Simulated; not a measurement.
input.yaml

```yaml
crystal:
  lattice:
    - [-1.6962197288, 1.6962197288, 3.823528537]
    - [1.6962197288, -1.6962197288, 3.823528537]
    - [1.6962197288, 1.6962197288, -3.823528537]
  atoms:
    - { symbol: Be, position: [0.75, 0.25, 0.5] }
    - { symbol: Be, position: [0.25, 0.75, 0.5] }
    - { symbol: Be, position: [0.5, 0.5, 0.0] }
    - { symbol: Ir, position: [0.0, 0.0, 0.0] }
basis:
  ecutwfc: 420
kpoints:
  mp_grid: { grid: [18, 18, 18] }
hamiltonian:
  xc: pbesol
scf:
  occupations: { method: gaussian, width: 0.1 }
output:
  forces: true
  stress: true
  eigenvalues: true
```

It can be run as
```bash
dft run input.yaml --threads 1 --pin off --backend cpu --events-out ev --progress --plain --runs-dir out  # memory cap (--max-ram) not shown
```

Computed with DFT PBEsol, scalar-relativistic, plane waves, PAW.

Part of what the program printed, abridged (final results; tables in files aren't shown):

```
SCF 1 converged in 6 iterations: F = -12071.431190 eV  dr2 = 9.99e-9
SCF converged after 6 iterations
Free energy (F): -12071.431190 eV
Harris-Foulkes:  -12071.431190 eV  (|F-HF|=7.28e-9)
Internal energy: -12071.426194 eV  (E = F + TS)
E sigma→0 (E₀):  -12071.428692 eV
Entropy (-TS):   -0.004995 eV (-1.249 meV/atom)
Fermi energy:    11.769961 eV
--- Per-component energies (eV) ---
  E_band       = -260.712936
  E_kinetic    = 676.214370
  E_local      = -2054.664738  (includes V_loc(G=0)·N_el)
  E_nonlocal   = 88.279169
  E_hartree    = 812.979660
  E_xc         = -322.321152
  E_vxc        = -358.220860  (∫ρ·V_xc dr)
  E_paw        = -9259.942970  (= ΣΔE_a)
  E_vpaw       = -238.275255  (= ΣTr[D̂ρ^β])
  E_aug_tail   = 0.000058  (compensation charges beyond the density's cutoff)
  E_ewald      = -2012.264471
  E_core_change = 0.293879  (= ΣΔE_core)
  E_smearing   = -0.004995  (= −TS)
--- Forces (eV/Å), atoms counted from 1 ---
  atom   1  Be     0.00000000     0.00000000     0.00000000
  atom   2  Be     0.00000000     0.00000000     0.00000000
  atom   3  Be     0.00000000     0.00000000     0.00000000
  atom   4  Ir     0.00000000     0.00000000     0.00000000
--- Stress (GPa, compression-positive) ---
      -20.597009       0.000000       0.000000
        0.000000     -20.597009       0.000000
        0.000000       0.000000     -22.601514
  P = ⅓ Tr σ = -21.2652 GPa (-212.652 kbar)
--- Band table (eV; the first three rows and the last of 480) ---
  k-point 0: bands = ["-80.1314", "-36.9815", "-36.9815", "-36.9730", "1.9650", "7.6591", "7.8204", "8.7276", "8.7276", "9.9229", "10.0476", "15.1018", "15.1018", "16.6020", "16.6020", "17.4625"]
  k-point 1: bands = ["-80.1313", "-36.9825", "-36.9824", "-36.9728", "2.0441", "7.6787", "7.8576", "8.5113", "8.6762", "9.8852", "10.2363", "15.0608", "15.1531", "15.7412", "16.5775", "17.4889"]
  k-point 2: bands = ["-80.1312", "-36.9853", "-36.9852", "-36.9724", "2.2795", "7.7410", "7.9657", "8.1542", "8.5332", "9.4687", "10.8661", "14.6591", "14.9073", "15.2588", "16.5330", "17.5522"]
  k-point 479: bands = ["-80.1314", "-36.9818", "-36.9818", "-36.9744", "3.7133", "4.9135", "7.7201", "9.3134", "9.8581", "9.8581", "10.0968", "11.9037", "11.9037", "18.3731", "18.9475", "19.0394"]
```

Self-consistency was reached.

Spin–orbit coupling is left out, which can shift energies with elements as heavy as these.

Cost: the PBEsol single point behind this (4 atoms in its input) took 16 s (wall time) on one thread (processor not recorded). The program was a development build.
